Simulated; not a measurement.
RuSe2 (Pa-3), relaxed with PBE (plane waves, PAW): a = b = c = 5.998 Å, α = β = γ = 90.00°.

- gap (eV): 0.26
- ΔH_f (eV/atom): -0.42

Question: The same phase is relaxed and computed with r²SCAN in the same code. What are the cell and these values now?

Answer: a = b = c = 5.971 Å, α = β = γ = 90.00°.

gap (eV): 0.50
ΔH_f (eV/atom): -0.53

Standing as an ambient phase not checked: RuSe2, Pa-3 (Ru on 4a, Se on 8c). All cells were relaxed under the symmetry of their starts (and spin orders); stability against distortions was not tested throughout. Rows with no word on spin ran without spin polarisation. Spin–orbit coupling is left out wherever it is not named.

Potentials: the later of the program's two PAW sets.

The program is a plane-wave DFT code.

Formation energies count from the lowest solids of the elements computed at the same level, not from gases.
